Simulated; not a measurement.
Polymorphs of Ir, each relaxed with plane-wave PAW PBEsol:

A: simple cubic (Pm-3m)
a = 2.541 Å, b = 2.541 Å, c = 2.541 Å, α = 90.00°, β = 90.00°, γ = 90.00°

```tsv
atom	site	symmetry	x	y	z
Ir	1a	m-3m	0.0000	0.0000	0.0000
```

B: fcc (Cu type) (Fm-3m)
a = 3.830 Å, b = 3.830 Å, c = 3.830 Å, α = 90.00°, β = 90.00°, γ = 90.00°

```csv
atom,site,symmetry,x,y,z
Ir,4a,m-3m,0.0000,0.0000,0.0000
```

Put the candidates in order of energy per atom at 0 K, lowest first, for PBEsol.

B (+0 meV/atom), A (+1109 meV/atom)

Constructed cells (a structure type filled with these elements, in neither database checked): A. Not the usual ambient phase: A. All cells were relaxed under the symmetry of their starts (and spin orders); stability against distortions was not tested throughout. Rows with no word on spin ran without spin polarisation. Spin–orbit coupling is left out wherever it is not named.

Energies hold the estimated change up to a 700 eV cutoff; steps of a few meV lie near the error of the meshes.

Potentials: the earlier of the program's two PAW sets. The files were generated under PBE; for other functionals the program regenerates the frozen cores, and for LDA and PBEsol the local potential too.
